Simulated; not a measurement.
The relaxed structure here is a generated cell of Ge2Pd: the first start was made by placing the elements on the sites of a structure type, and the end was not matched to a known phase here, so it may be hypothetical.

The end point of a relaxation of Ge₂Pd. Level of theory: r2SCAN (plane waves to 500 eV, PAW, scalar-relativistic).

```
CELL_PARAMETERS angstrom
      5.35304     0.00000     0.00000
      0.00000     5.35304     0.00000
      0.00000     0.00000     5.35304
ATOMIC_POSITIONS crystal
  Ge 0.75000 0.75000 0.75000
  Ge 0.75000 0.25000 0.25000
  Ge 0.25000 0.75000 0.25000
  Ge 0.25000 0.25000 0.75000
  Pd 0.00000 0.00000 0.00000
  Pd 0.50000 0.50000 0.50000
```

Q: Find the space group and the Wyckoff positions (tolerance 0.01 Å).

A: Space group Pn-3m, origin choice 1 (No. 224); a = 5.3530 Å, b = 5.3530 Å, c = 5.3530 Å, α = 90.00°, β = 90.00°, γ = 90.00°

```csv
atom,site,symmetry,x,y,z
Ge,4c,.-3m,0.7500,0.7500,0.7500
Pd,2a,-43m,0.0000,0.0000,0.0000
```

This is the AFLOW prototype A2B_cP6_224_b_a (C3, as in Cu2O).

Q: Give the shortest distances between elements (the closest pairs, up to four, under 3.6 Å).

A: Ge–Pd 2.32 Å.

```json
{
 "volume_per_atom": "25.57 Å³",
 "band_gap": "no gap (metallic)",
 "Density of states at the Fermi level": "about 0.46 states/eV/atom (0.05 eV Fermi–Dirac broadening, 9×9×9 k-mesh)"
}
```

No spin polarisation in the result.

The run could not lose the symmetry of its start, so the end can be a saddle point.

All atoms sit on sites fixed by symmetry, so only the cell could relax.
